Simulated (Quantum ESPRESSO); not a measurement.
```yaml
crystal:
  lattice:
    - [0.00000, 4.46963, 4.46963]
    - [4.46963, 0.00000, 4.46963]
    - [4.46963, 4.46963, 0.00000]
  atoms:
    - { symbol: Ba, position: [0.25000, 0.25000, 0.25000] }
    - { symbol: Ba, position: [0.75000, 0.75000, 0.75000] }
    - { symbol: La, position: [0.50000, 0.50000, 0.50000] }
    - { symbol: Bi, position: [0.00000, 0.00000, 0.00000] }
    - { symbol: O, position: [0.76135, 0.23865, 0.23865] }
    - { symbol: O, position: [0.23865, 0.76135, 0.76135] }
    - { symbol: O, position: [0.23865, 0.76135, 0.23865] }
    - { symbol: O, position: [0.76135, 0.23865, 0.76135] }
    - { symbol: O, position: [0.23865, 0.23865, 0.76135] }
    - { symbol: O, position: [0.76135, 0.76135, 0.23865] }
```
Geometry: a computed entry of the Materials Project; it was not checked against measured cells. It is Ba2LaBiO6 in Fm-3m; whether this form has been observed was not checked. Stability against distortions was not tested. Forces on the atoms reach 0.27 eV/Å at this level. The run has no spin polarisation.

A lattice sum over point charges, one formal value an element (Ba +2, La +3, Bi +5, O -2), with no Sternheimer factor, costs far less than a self-consistent run. Taken along the main axis of each site's self-consistent tensor, it gives:

```csv
site,"V along that axis, point charges (a.u.)"
"O (atoms 5, 6, 7, 8, 9, 10)",0.152
```

Problem. How do the values of the PAW reconstruction of the field gradient on a scalar-relativistic PBE ground state (a modified build of Quantum ESPRESSO, JTH datasets) compare?

Solution. 
```csv
site,"Vzz, PAW (a.u.)",PAW over point charges
O,0.734,4.8
```
  Cores are frozen. Against all-electron runs on small test molecules, this scheme's |Vzz| missed by −2 to +6 % on O.
